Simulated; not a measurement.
The cell whose phonons are given is a generated cell of TiC: the first start was made by placing the elements on the sites of a structure type, and the end was not matched to a known phase here, so it may be hypothetical. Known forms of TiC include space group No. 225.

Phonons of a relaxed structure of TiC by density-functional perturbation theory (low response-accuracy setting, no LO–TO term) at Γ and zone-boundary points with q components 0 or ½ of the primitive reciprocal vectors. Calculation: PBEsol (plane waves to 420 eV, PAW, scalar-relativistic). Γ-centred k-mesh 16×16×20, Fermi–Dirac smearing 0.05 eV. The values are rounded to 5 cm⁻¹; in metals and narrow-gap cells they move by 10 % and more with mesh and smearing.

```
TiC
1.0
    2.82805     0.00000     0.00000
    0.00000     2.82805     0.00000
    0.00000     0.00000     2.38111
C Ti
1 1
Direct
  0.50000   0.50000   0.50000
  0.00000   0.00000   0.00000
```

Space group P4/mmm (No. 123).

```tsv
q	wavenumbers (cm⁻¹; i marks imaginary)
Γ	230i, 0 (×3), 380 (×2)
X (½, 0, 0)	205i, 95i, 35, 370, 445, 615
M (½, ½, 0)	410i, 230i, 320 (×2), 470 (×2)
Z (0, 0, ½)	180i (×2), 170i, 490 (×2), 505
```

It is dynamically unstable: imaginary modes at Γ (230i cm⁻¹), X (½, 0, 0) (205i cm⁻¹), M (½, ½, 0) (410i cm⁻¹), Z (0, 0, ½) (180i cm⁻¹).

Following the mode at M (½, ½, 0): The pattern moves C by 1.00, Ti by 0.00 (largest amplitude of each element, relative to the largest of all) and lowers the symmetry to P4/nmm (No. 129) in a cell of 4 atoms. On relaxation it does not go back: it reaches P4/nmm (No. 129), 0.15 eV/atom below the parent; volume +7.5 %.

Space group P4/nmm, origin choice 1 (No. 129); a = b = 3.978 Å, c = 2.587 Å, α = β = γ = 90.00°

| atom | site | symmetry | x | y | z |
|---|---|---|---|---|---|
| C | 2c | 4mm | 0.0000 | 0.5000 | 0.2975 |
| Ti | 2a | -4m2 | 0.0000 | 0.0000 | 0.0000 |

Following the mode at Γ: The pattern moves C by 1.00, Ti by 0.25 (largest amplitude of each element, relative to the largest of all) and lowers the symmetry to P4mm (No. 99) in a cell of 2 atoms. On relaxation it does not go back: it reaches P4mm (No. 99), 0.04 eV/atom below the parent; volume +3.9 %.

TiC is modelled in the tetragonal space group P4mm (No. 99), Pearson symbol tP2. Cell: a = 2.831 Å, b = 2.831 Å, c = 2.469 Å, α = 90.00°, β = 90.00°, γ = 90.00°. C on 1b is coordinated by 4 Ti at 2.165 Å and 4 Ti at 2.590 Å. Ti on 1a sees 4 C at 2.165 Å and 4 C at 2.590 Å and 2 Ti at 2.469 Å and 4 Ti at 2.831 Å. (Neighbours: up to the widest gap in distance over summed covalent radii, below 1.35, at either atom.)

All runs were made without spin polarisation.
